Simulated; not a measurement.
SiGe:
```
CELL_PARAMETERS angstrom
      1.96221     1.13288     6.39973
     -1.96221     1.13288     6.39973
      0.00000    -2.26576     6.39973
ATOMIC_POSITIONS crystal
  Si 0.93882 0.93882 0.93882
  Si 0.06118 0.06118 0.06118
  Ge 0.43597 0.43597 0.43597
  Ge 0.56403 0.56403 0.56403
```

Relaxed with r²SCAN. Special points in fractions of this cell's reciprocal vectors: Γ (0.000, 0.000, 0.000); T (0.500, 0.500, 0.500); H2 (0.812, 0.188, 0.500); H0 (0.500, -0.188, 0.188); L (0.500, 0.000, 0.000); S0 (0.344, -0.344, 0.000); S2 (0.656, 0.000, 0.344); F (0.500, 0.000, 0.500).

Question: List the band energies nearest the valence-band maximum at these points for r²SCAN with spin–orbit coupling (plane waves, PAW).

Answer: In eV from the valence-band maximum; about four levels below and three above (degenerate sets whole), none deeper than 8.9 eV; points with the same levels are listed once.

```
k                     below                above
--  -----------------------  -------------------
Γ     -0.02 -0.02 0.00 0.00  1.18 1.18 2.11 2.11
T   -0.89 -0.89 -0.86 -0.86  1.61 1.61 1.65 1.65
H2  -2.68 -2.68 -2.50 -2.50  1.71 1.71 2.36 2.36
L   -2.52 -2.52 -2.45 -2.45  1.67 1.67 1.73 1.73
S0  -2.85 -2.85 -2.45 -2.45  1.57 1.57 3.57 3.57
F   -1.48 -1.48 -1.37 -1.37  0.59 0.59 0.94 0.94
```

Space group R-3m. The start of the workflow was typed in or built on a structure type; neither database checked (COD, Materials Project) lists it. Whether it is the stable phase at ambient conditions was not checked. The cell was relaxed with r²SCAN under the symmetry of its start; its stability against distortions is not shown here.

Potentials: the later of the program's two PAW sets.
